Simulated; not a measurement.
EuO:
```yaml
crystal:
  lattice:
    - [0.00000, 2.53098, 2.53098]
    - [2.53098, 0.00000, 2.53098]
    - [2.53098, 2.53098, 0.00000]
  atoms:
    - { symbol: Eu, position: [0.00000, 0.00000, 0.00000], spin: 7.0 }
    - { symbol: O, position: [0.50000, 0.50000, 0.50000], spin: -0.1 }
```

Relaxed with PBE.

**Question.** Map the electron localisation function on the plane through (0.000, 0.000, 0.000) spanned by u = [1, 0, 0] and v = [0, 1, -1] in lattice vectors, from the unnamed program at the PBE level (PAW).

**Answer.** x is the fraction of u, y of v (the angle between them is 90°; rows are the nearest grid lines); atoms in the plane: Eu at (0.00, 0.00), O at (0.50, 0.50).
```
|  *@@#-     -#@@*  |
| :#@@*:     :*@@#: |
|*#@@%+. ... .+%@@#*|
|@@@%*:..:-:..:*%@@@|
|@@%*-..-*#*-..-*%@@|
|#*+:..=#@@@#=..:+*#|
|-:...=%@@@@@%=...:-|
|   .-#@@@%@@@#-.   |
|  .:*@@@#+#@@@*:.  |
|  .-#@@%+:+%@@#-.  |
|  .:*@@@#+#@@@*:.  |
|   .-#@@@%@@@#-.   |
|-:...=%@@@@@%=...:-|
|#*+:..=#@@@#=..:+*#|
|@@%*-..-*#*-..-*%@@|
|@@@%*:..:-:..:*%@@@|
|*#@@%+. ... .+%@@#*|
| :#@@*:     :*@@#: |
|  *@@#-     -#@@*  |
```
Scale: ten equal steps from 0.001 (start of ' ') to 0.824 (end of '@'), in the order ' .:-=+*#%@'; x runs from 0.000 to 1.00, y from 0.000 (bottom) to 1.00 (top).

The density is the valence pseudo-density with augmentation charge, so density and ELF within about 1 Å of a nucleus are not all-electron values.

Space group Fm-3m (rock salt). The cell was relaxed with PBE under the symmetry of its start. The final state is ferromagnetic, chosen from 3 collinear starts compared on coarse meshes (ties went to the first, and starts can fall back to one state), not a proven ground state. Textbook magnetic order: ferromagnetic. The 4f shell is in the valence, and the state reached may lie above the lowest one. No Hubbard U is applied. Scalar-relativistic: spin–orbit coupling is off unless named, which matters more the heavier the elements.

Potentials: the later of the program's two PAW sets.
